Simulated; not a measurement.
CrGeN4Si:
```yaml
crystal:
  lattice:
    - [2.87563, 0.00000, 0.00000]
    - [-1.43782, 2.49037, 0.00000]
    - [0.00000, 0.00000, 40.00000]
  atoms:
    - { symbol: N, position: [0.66667, 0.33333, 0.41227] }
    - { symbol: Si, position: [0.00000, 0.00000, 0.42484] }
    - { symbol: N, position: [0.00000, 0.00000, 0.46826] }
    - { symbol: Cr, position: [0.33333, 0.66667, 0.49652] }
    - { symbol: N, position: [0.00000, 0.00000, 0.52472] }
    - { symbol: Ge, position: [0.00000, 0.00000, 0.57101] }
    - { symbol: N, position: [0.66667, 0.33333, 0.58773] }
```
Free-standing layer in the xy plane with vacuum along z and no interaction between images.

Relaxed with r²SCAN+D4. Special points in fractions of this cell's reciprocal vectors: Γ (0.000, 0.000, 0.000); M (0.500, 0.000, 0.000); K (0.333, 0.333, 0.000).

**Question.** List the band energies nearest the valence-band maximum at these points for plane-wave PAW r²SCAN+D4.

**Answer.** In eV from the valence-band maximum; about four levels below and three above (degenerate sets whole), none deeper than 8.9 eV; points with the same levels are listed once.

```csv
k,below,above
Γ,-2.31 -2.31 -1.90 0.00,2.17 2.17 2.38 2.38
M,-3.04 -2.37 -2.08 -0.95,1.01 1.14 2.40
K,-3.33 -2.80 -2.61 -0.63,0.30 1.83 2.84
```

Space group P3m1 (Janus MA2Z4-type). The layer was typed in or built on a layer type; whether it exists free-standing was not checked. Symmetry was held in the r²SCAN+D4 relaxation; whether a distortion lowers the energy is not shown. The workflow began spin-polarised and lost its moments. The cell computed holds one magnetic atom, so no antiferromagnetic order was within reach. Scalar-relativistic: spin–orbit coupling is off unless named, which matters more the heavier the elements.

Potentials: the later of the program's two PAW sets.
